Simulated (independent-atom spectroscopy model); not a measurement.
X-ray reflectivity of Zr / GaN

Model calculation of the specular X-ray reflectivity by Parratt recursion with Névot-Croce roughness and Henke factors; no beam divergence or background; θ is the grazing angle of incidence, not 2θ. Photon energy 8047.8 eV; layers from the top.

```tsv
layer	density (g/cm³)	thickness (nm)	roughness of its top (nm)
Zr	5.68	8.86	0.2
GaN	6.15	substrate	0.61
```

```
θ (°)  log₁₀ R
  0.1    -0.02
 0.15    -0.03
  0.2    -0.04
 0.25    -0.06
  0.3    -0.10
 0.35    -0.77
  0.4    -1.31
 0.45    -1.53
  0.5    -1.70
 0.55    -1.88
  0.6    -2.07
 0.65    -2.28
  0.7    -2.49
 0.75    -2.67
  0.8    -2.80
 0.85    -2.88
  0.9    -2.95
 0.95    -3.01
    1    -3.09
 1.05    -3.19
  1.1    -3.31
 1.15    -3.43
  1.2    -3.54
 1.25    -3.63
  1.3    -3.69
 1.35    -3.74
  1.4    -3.78
 1.45    -3.83
  1.5    -3.89
 1.55    -3.96
  1.6    -4.04
 1.65    -4.13
  1.7    -4.20
 1.75    -4.26
  1.8    -4.31
 1.85    -4.34
  1.9    -4.38
 1.95    -4.42
    2    -4.48
 2.05    -4.53
```

The reflectivity stays below one half from 0.35° on. Away from its ends the grid shows no minima deeper than 0.02 in log₁₀ R, and log₁₀ R is -4.5 at 2.05°.
